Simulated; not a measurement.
Computed properties of Al₃GaN₄

Al$_{3}$GaN$_{4}$:
```xyz
8
Lattice="4.4070 0.0000 0.0000 0.0000 4.4070 0.0000 0.0000 0.0000 4.4070" Properties=species:S:1:pos:R:3 pbc="T T T"
Al     2.2035     2.2035     0.0000
Al     0.0000     2.2035     2.2035
Al     2.2035     0.0000     2.2035
Ga     0.0000     0.0000     0.0000
N      3.2819     3.2819     1.1251
N      3.2819     1.1251     3.2819
N      1.1251     1.1251     1.1251
N      1.1251     3.2819     3.2819
```

Space group P-43m (No. 215); conventional cell a = 4.407 Å, b = 4.407 Å, c = 4.407 Å, α = 90.00°, β = 90.00°, γ = 90.00°.

Method: PBEsol in a plane-wave PAW code. The cell and atoms are relaxed at this level. Other levels are named where they apply.

Cell and energy:

```yaml
volume_per_atom: 10.70 Å³
density: 4.01 g/cm³
Formation energy from the elements (no fitted shifts): -1.22 eV/atom
```

Electronic structure:

```yaml
band_gap: 3.32 eV (smallest direct gap 3.32 eV)
valence_band_maximum: on the M–Γ line, 78 % of the way from M
conduction_band_minimum: at Γ
Electron effective mass, band 1 of 3 at the edge: 4.9 along [100], 1.1 along [110], 0.85 along [111] (mₑ)
Electron effective mass, band 2 of 3 at the edge: 0.33 along [100], 0.43 along [110], 0.39 along [111] (mₑ)
Electron effective mass, band 3 of 3 at the edge: 0.33 along [100], 0.33 along [110], 0.39 along [111] (mₑ)
Electron effective mass with spin–orbit coupling: 0.52 along [100], 0.50 along [110], 0.49 along [111] (mₑ)
Hole effective mass with spin–orbit coupling, band 1 of 2 at the edge: 1.5 along [100], 3.5 along [110], 5.3 along [111] (mₑ)
Hole effective mass with spin–orbit coupling, band 2 of 2 at the edge: 0.40 along [100], 0.35 along [110], 0.34 along [111] (mₑ)
HSE06 gap on the PBEsol cell: 4.62 eV
Gap with spin–orbit coupling: 3.31 eV
```

Mechanics:

```yaml
Elastic constants (relaxed ions, GPa): C11 = 282, C12 = 155, C44 = 170
mechanical_stability: stable (all eigenvalues of C positive)
hill_bulk_and_shear_moduli: 197 and 115 GPa
Young's modulus: 288 GPa
Poisson's ratio: 0.26
debye_temperature_from_the_elastic_constants: 803 K
Piezoelectric stress constants (proper, relaxed ions, C/m²): e14 = e25 = e36 = 0.52
```

Dielectric response:

```yaml
Electronic dielectric constant ε∞ (DFPT): 4.93
Static dielectric constant ε0 (ions relaxed, cell fixed): 8.96
Born charges (a third of the trace): Al +2.57, Ga +2.53, N -2.56 e
Largest static χ(2) component: 2.7 pm/V
```

Phonons:

```yaml
Highest zone-centre frequency (without LO–TO term): 701 cm⁻¹
zone_centre_stability: no imaginary mode at Γ
```

The workflow started from a Materials Project entry (that database holds measured and hypothetical structures alike); the Crystallography Open Database copy checked does not list it. With Al and Ga taken as one species the cell has the higher symmetry F-43m, so it may be an ordered model of a mixed-site phase. Whether it is the stable phase at ambient conditions was not checked. Symmetry was held in the PBEsol relaxation. Signs of piezoelectric constants follow the polarity of the cell as given. The references are the lowest solids computed at this level, not always the standard phases (solids in place of the gases). Spin–orbit coupling is left out wherever it is not named.

Potentials: the later of the program's two PAW sets.
